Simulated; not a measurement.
# BW single point

input.yaml

```yaml
crystal:
  lattice:
    - [0.0, 3.15372657, 0.0]
    - [3.15372657, 0.0, 0.0]
    - [1.57686379, 1.57686379, -8.61815478]
  atoms:
    - { symbol: W, position: [0.197, 0.197, 0.606] }
    - { symbol: W, position: [0.947, 0.447, 0.106] }
    - { symbol: W, position: [0.553, 0.053, 0.894] }
    - { symbol: W, position: [0.803, 0.803, 0.394] }
    - { symbol: B, position: [0.352, 0.352, 0.296] }
    - { symbol: B, position: [0.102, 0.602, 0.796] }
    - { symbol: B, position: [0.398, 0.898, 0.204] }
    - { symbol: B, position: [0.648, 0.648, 0.704] }
  symmetry: { tolerance: 0.0003 }
kpoints:
  mp_grid: { grid: [9, 9, 9], shift: [0, 0, 0] }
  band_path:
    path:
      - [0.0, 0.0, 0.0]
      - [0.5, 0.5, 0.5]
      - [0.5, 0.5, 0.25]
      - [0.0, 0.5, 0.0]
      - [0.0, 0.0, 0.0]
      - [0.0, 0.0, -0.5]
      - [0.0, 0.483261, -0.2583695]
      - [0.0, 0.516739, 0.2583695]
      - [0.0, 0.0, 0.0]
      - [0.5, 0.5, 0.5]
      - [0.483261, 0.516739, 0.5]
    npoints: 6
magnetization:
  spin_polarized: false
scf:
  occupations: { method: gaussian, width: 0.2202 }
  lower_state_search: "off"
  max_iter: 200
hamiltonian:
  pseudopotentials: { kind: paw }
  xc: r2scan
basis:
  ecutwfc: 500
  fft_grid_basis: typed
output:
  forces: true
  stress: true
  eigenvalues: true
  bader: true
  populations: true
  elf: true
  write_potential: true
  volumetric_format: npy
  dos:
    e_range: [-12, 8]
    de: 0.05
    projected: { site_lists: { B: [B], W: [W] } }
checkpoint:
  read: saved_state
```

The saved state is an earlier solution for the same cell, perhaps on another mesh. 

Excerpt of what it printed:

```
Warning: crystal.lattice misses the space group found at crystal.symmetry.tolerance 3.0e-4 in a digit that the deck types, which is why this is a warning: making the lattice exact moves one of its numbers by a whole unit of that number's last typed decimal, or more. The operation that it misses by the most changes a squared length by the fraction 1.66e-7.
Pseudopotentials: kind: paw
Pseudopotential: W, paw, valence charge 14, recommended cutoff 500 eV (meta_gga), W.paw
Pseudopotential: B, paw, valence charge 3, recommended cutoff 500 eV (meta_gga), B.paw
Functional definition: r2SCAN
  exchange = r2scan_x(k0 = k0, k1 = k1, a1 = a1)
  correlation = r2scan_c
Crystal: 8 atoms, lattice volume = 85.716 Å³
Basis set: ecut = 500 eV, 2167 PW (Γ), exchange–correlation on 96×96×288 points (64 copies of the dense FFT grid, shifted against one another)
Bands: 42, of which v1, the nominal top of the filled ones, is band 34 counted from 1 (33 counted from 0)
Symmetry: 16 space group operations
Space group: I41/amd (ITA 141), of the structure as read, at distance tolerance 1.3e-3 Å
k-points: 75 of 729
Initial density: read from a saved state, or passed on in memory by an earlier SCF of this step, an earlier step, the calling program or the single point that the run made first
Functional: x = r2scan, c = r2scan; τ floored in thin density (d = 2e-4 eV/Å³)
SCF iter   1: F=-42217.8883 eV  Δρ=1.65e-3  dr2=8.37e-4  dr2_τ=3.19e-3
SCF iter   2: F=-42217.8886 eV  Δρ=9.43e-4  dr2=2.48e-4  dr2_τ=1.18e-4
SCF iter   3: F=-42217.8887 eV  Δρ=1.32e-4  dr2=8.83e-6  dr2_τ=1.13e-6
SCF iter   4: F=-42217.8887 eV  Δρ=2.68e-5  dr2=3.36e-7  dr2_τ=8.91e-8
SCF iter   5: F=-42217.8887 eV  Δρ=3.82e-6  dr2=6.38e-9  dr2_τ=6.42e-10
Free energy (F): -42217.8887 eV
Harris-Foulkes:  -42217.8887 eV  (|F-HF|=3.16e-9)
Internal energy: -42217.8267 eV  (E = F + TS)
E sigma→0 (E₀):  -42217.8577 eV
Entropy (-TS):   -0.0620 eV (-7.748 meV/atom)
Fermi energy:    20.9743 eV
--- Per-component energies (eV) ---
  E_band       = -362.3261
  E_kinetic    = 2008.1123
  E_local      = -2674.4441  (includes V_loc(G=0)·N_el)
  E_nonlocal   = 45.9959
  E_hartree    = 976.4605
  E_xc         = -1125.8489
  E_vxc        = -1211.2067  (∫ρ·V_xc dr)
  E_paw        = -34693.6142  (= ΣΔE_a)
  E_vpaw       = -545.6609  (= ΣTr[D̂ρ^β])
  E_aug_tail   = -0.0002  (compensation charges beyond the density's cutoff)
  E_vtau       = 61.9560  (kinetic-family band-sum trace: ∫τ·v_τ [+ j·A + Jᵃ·Aᵃ] dr)
  E_ewald      = -6752.0622
  E_core_change = -2.4256  (= ΣΔE_core)
  E_smearing   = -0.0620  (= −TS)
--- Forces (eV/Å), atoms counted from 1 ---
  atom   1  W      0.0000     0.0000     0.2506
  atom   2  W      0.0000     0.0000     0.2506
  atom   3  W      0.0000     0.0000    -0.2506
  atom   4  W      0.0000     0.0000    -0.2506
  atom   5  B      0.0000     0.0000    -1.7930
  atom   6  B      0.0000     0.0000    -1.7930
  atom   7  B      0.0000     0.0000     1.7930
  atom   8  B      0.0000     0.0000     1.7930
--- Stress (GPa, compression-positive) ---
       -9.5909       0.0000       0.0000
        0.0000      -9.5909       0.0000
        0.0000       0.0000      -6.7583
  P = ⅓ Tr σ = -8.6467 GPa (-86.467 kbar)
--- Löwdin populations: 8 sites ---
  site symbol       q [e]
     0      W     13.4050
     1      W     13.4050
     2      W     13.4050
     3      W     13.4050
     4      B      3.5169
     5      B      3.5169
     6      B      3.5169
     7      B      3.5169
  spilling = 0.0046 (of n_electrons = 68.0000)
--- Bader charges: 8 sites ---
  site symbol  charge [e]  shift [e]
     0      W      0.7435     0.0005
     1      W      0.7435     0.0005
     2      W      0.7436     0.0005
     3      W      0.7436     0.0005
     4      B     -0.7436     0.0005
     5      B     -0.7436     0.0005
     6      B     -0.7436     0.0005
     7      B     -0.7436     0.0005
```

Total energies depend on the potentials used, so only differences within one code and one set of settings carry meaning.

Origin: a known structure type with other elements, at an estimated volume, so it need not be a known compound. Caveats: atoms or cell far from equilibrium; wide smearing.

The run behind this (8 atoms in its input) took 1.8 min (wall time) on one thread (processor not recorded). The program was a development build.
